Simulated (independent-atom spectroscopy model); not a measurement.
## CeSi₂Mo₂C: microprobe k-ratios

Material: CeSi₂Mo₂C, density 6.966 g/cm³ (from a DFT-relaxed cell). k-ratios are calculated against notional pure-element standards by Monte Carlo with 8000 tracks; absorption is included, secondary fluorescence is not, and H to Be give no line. Absorption of lines under 1 keV comes from tables that are poor there, so their k-ratios are uncertain by tens of per cent; lines near an edge of the matrix are ill-defined too.

Beam 10 keV at normal incidence, take-off angle 40°.

| line | mass share (%) | k-ratio | k / mass fraction | escaping fraction | mean depth (nm) |
| --- | --- | --- | --- | --- | --- |
| Ce Lα | 35.0 | 0.303 | 0.87 | 0.96 | 86 |
| Si Kα | 14.0 | 0.143 | 1.02 | 0.78 | 120 |
| Mo Lα | 47.9 | 0.435 | 0.91 | 0.85 | 120 |
| C Kα | 3.0 | 0.0128 | 0.43 | 0.19 | 140 |

Run: 0.64 s of CPU time on 1 thread of Intel(R) Xeon(R) Processor @ 2.60GHz (shared host), peak memory 0.87 GiB. The time includes the standards where they had not yet been cached.
